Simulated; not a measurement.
Input and command of a calculation (plane waves; scalar-relativistic PAW potentials unless the input names others):

```yaml
crystal:
  lattice:
    - [3.8543694607, 0.0, 0.0]
    - [0.0, 3.8543694607, 0.0]
    - [0.0, 0.0, 3.8543694607]
  atoms:
    - { symbol: Ti, position: [0.0, 0.0, 0.0] }
    - { symbol: O, position: [0.5, 0.0, 0.0] }
    - { symbol: O, position: [0.0, 0.5, 0.0] }
    - { symbol: O, position: [0.0, 0.0, 0.5] }
basis:
  ecutwfc: 420
kpoints:
  mp_grid: { grid: [12, 12, 12] }
hamiltonian:
  xc: pbe
  hubbard: { sites: [{ species: Ti, l: d, u_eff: -5.0 }] }
scf:
  occupations: { method: gaussian, width: 0.1 }
  max_iter: 80
output:
  forces: true
  eigenvalues: true
  stress: true
relax:
  adjacent_minimum: "off"
  f_tol: 0.01
  max_steps: 80
  cell: { stress_tol: 0.05 }
```

```bash
dft run input.yaml --threads 1 --pin off --max-ram 2560MiB --backend cpu --events-out ev --progress --plain --runs-dir out
```

Abridged log:
```
Basis set: ecut = 420 eV, 1141 PW (Γ), exchange–correlation on 54×54×54 points (8 copies of the dense FFT grid, shifted against one another)
Bands: 19, of which v1, the nominal top of the filled ones, is band 15 counted from 1 (14 counted from 0)
Symmetry: 48 space group operations
k-points: 84 of 1728
SCF iter   1: F=—  HF=-4207.831246 eV  |F-HF|=—  |Δ(HF+E_count)|=         —  Δρ=1.46e-1  dr2=1.60e1  ethr=3.10e-3  ⟨swp⟩=5.7  Hψ=16047  notcnv=0
automatic band count: the SCF goes on with 23 bands, as 19 were too few: the levels above may hold too much charge
SCF iter   2: F=—  HF=-4221.386320 eV  |F-HF|=—  |Δ(HF+E_count)|=    1.36e1  Δρ=2.52e-1  dr2=4.01e1  ethr=3.10e-3  ⟨swp⟩=4.0  Hψ=6188  notcnv=0  defer=186  recentre
SCF iter   3: F=—  HF=-4206.750760 eV  |F-HF|=—  |Δ(HF+E_count)|=    1.46e1  Δρ=9.46e-2  dr2=4.77e0  ethr=3.10e-3  ⟨swp⟩=3.9  Hψ=5134  notcnv=0  defer=114
SCF iter   4: F=—  HF=-4205.621896 eV  |F-HF|=—  |Δ(HF+E_count)|=    1.13e0  Δρ=3.19e-2  dr2=5.81e-1  ethr=3.10e-3  ⟨swp⟩=3.0  Hψ=4550  notcnv=0  defer=130
SCF iter   5: F=—  HF=-4205.602384 eV  |F-HF|=—  |Δ(HF+E_count)|=   1.95e-2  Δρ=2.41e-2  dr2=3.91e-1  ethr=1.94e-3  ⟨swp⟩=2.0  Hψ=2383  notcnv=0  defer=133
SCF iter   6: F=—  HF=-4205.533439 eV  |F-HF|=—  |Δ(HF+E_count)|=   6.89e-2  Δρ=4.90e-3  dr2=4.87e-3  ethr=1.30e-3  ⟨swp⟩=2.0  Hψ=2377  notcnv=0  defer=136
SCF iter   7: F=—  HF=-4205.535456 eV  |F-HF|=—  |Δ(HF+E_count)|=   2.02e-3  Δρ=1.89e-3  dr2=1.85e-3  ethr=1.62e-5  ⟨swp⟩=2.6  Hψ=3570  notcnv=0  defer=129
SCF iter   8: F=—  HF=-4205.535488 eV  |F-HF|=—  |Δ(HF+E_count)|=   3.17e-5  Δρ=6.05e-4  dr2=1.63e-4  ethr=6.18e-6  ⟨swp⟩=2.2  Hψ=2869  notcnv=0  defer=129
   ...
SCF iter   3: F=—  HF=-4205.539119 eV  |F-HF|=—  |Δ(HF+E_count)|=   1.04e-6  Δρ=2.96e-5  dr2=5.25e-7  ethr=8.52e-9  ⟨swp⟩=2.6  Hψ=2910  notcnv=0
SCF iter   4: F=—  HF=-4205.539119 eV  |F-HF|=—  |Δ(HF+E_count)|=   1.90e-7  Δρ=1.30e-5  dr2=4.12e-8  ethr=1.75e-9  ⟨swp⟩=3.0  Hψ=3009  notcnv=0
SCF iter   5: F=-4205.539119 eV  HF=-4205.539119 eV  |F-HF|=1.03e-8  |Δ(HF+E_count)|=   3.21e-8  Δρ=4.38e-6  dr2=2.67e-9  ethr=4.22e-11  ⟨swp⟩=5.0  Hψ=6650  notcnv=0
SCF 5 converged in 5 iterations: F = -4205.539119 eV  dr2 = 2.67e-9
relax step   5: F+E_penalty+E_count = -4205.53911858 eV  Δ(F+E_penalty+E_count) = -1.134e-4 eV  max|allowed force component| = 9.861e-30 eV/Å  Δτ_max = 0.0000 Å  P = -0.001 GPa  Ω = 56.580 Å³  energy of the carried Pulay correction = +1.073e-4 eV  (5 SCF iters, dr2 threshold 1.27e-8 eV, accepted)
SCF iter   1: F=—  HF=-4205.539119 eV  |F-HF|=—  |Δ(HF+E_count)|=         —  Δρ=4.41e-6  dr2=2.64e-9  ethr=1.86e-7  ⟨swp⟩=2.8  Hψ=12685  notcnv=0
SCF iter   2: F=—  HF=-4205.539119 eV  |F-HF|=—  |Δ(HF+E_count)|=   8.70e-7  Δρ=2.40e-6  dr2=9.35e-10  ethr=8.81e-12  ⟨swp⟩=2.8  Hψ=3694  notcnv=0
SCF iter   3: F=—  HF=-4205.539119 eV  |F-HF|=—  |Δ(HF+E_count)|=   3.15e-9  Δρ=9.07e-7  dr2=2.22e-10  ethr=3.12e-12  ⟨swp⟩=2.2  Hψ=2706  notcnv=0
SCF iter   4: F=—  HF=-4205.539119 eV  |F-HF|=—  |Δ(HF+E_count)|=  5.73e-11  Δρ=6.29e-7  dr2=2.85e-10  ethr=1.00e-12  ⟨swp⟩=2.3  Hψ=2934  notcnv=0
SCF iter   5: F=-4205.539119 eV  HF=-4205.539119 eV  |F-HF|=2.18e-11  |Δ(HF+E_count)|=  4.55e-11  Δρ=2.28e-7  dr2=2.75e-11  ethr=1.00e-12  ⟨swp⟩=3.0  Hψ=6395  notcnv=0
SCF 6 converged in 5 iterations: F = -4205.539119 eV  dr2 = 2.75e-11
SCF converged after 5 iterations
Free energy (F): -4205.539119 eV
Harris-Foulkes:  -4205.539119 eV  (|F-HF|=2.18e-11)
Internal energy: -4205.519046 eV  (E = F + TS)
E sigma→0 (E₀):  -4205.529082 eV
Entropy (-TS):   -0.020073 eV (-5.018 meV/atom)
Fermi energy:    2.255753 eV
--- Forces (eV/Å), atoms counted from 1 ---
  atom   1  Ti     0.00000000     0.00000000     0.00000000
  atom   2  O      0.00000000     0.00000000     0.00000000
  atom   3  O      0.00000000     0.00000000     0.00000000
  atom   4  O      0.00000000     0.00000000     0.00000000
--- Stress (GPa, compression-positive) ---
       -0.002245       0.000000       0.000000
        0.000000      -0.002245       0.000000
        0.000000       0.000000      -0.002245
  P = ⅓ Tr σ = -0.0022 GPa (-0.022 kbar)
Occupation matrices written to <dir>
--- Relaxed structure (4 steps of the walk, 4 accepted, 2 SCFs on fresh bases) ---
  F+E_penalty+E_count = -4205.53911858 eV   max|allowed force component| = 1.026e-29 eV/Å   (the final SCF, on the basis selected at the relaxed cell)
  cell:  # Å, volume = 56.5798 Å³
    - [3.83902035, 0.0, 0.0]
    - [0.0, 3.83902035, 0.0]
    - [0.0, 0.0, 3.83902035]
  atoms:
    - { symbol: Ti, position: [0.0, 0.0, 0.0] }
    - { symbol: O, position: [0.49999999, 0.0, 0.0] }
    - { symbol: O, position: [0.0, 0.49999999, 0.0] }
    - { symbol: O, position: [0.0, 0.0, 0.49999999] }
```

Task: Find the fault.

Result: The fault is an enormous or negative U (hamiltonian.hubbard: not typed → {"sites": [{"species": "Ti", "l": "d", "u_eff": -5.0}]}, the first being the value of the sound run). Setting it back cures it. The run converged all the same, with an energy at zero smearing 1.1 eV/atom below the reference's (the Hamiltonian itself differs), a relaxed volume of 14.14 Å³/atom, pressure 0.00 GPa, largest force 0.000 eV/Å, no gap on the mesh, so convergence alone doesn't show that an input is right. A reference run from the same start on usual settings converged, and the end of its own relaxation has a relaxed volume of 14.34 Å³/atom, pressure 0.01 GPa, largest force 0.000 eV/Å, no gap on the mesh.

The run took 53 s on 1 thread of Intel(R) Xeon(R) Platinum 8375C CPU @ 2.90GHz (Ice Lake), with other jobs on the host, peak memory 0.49 GiB.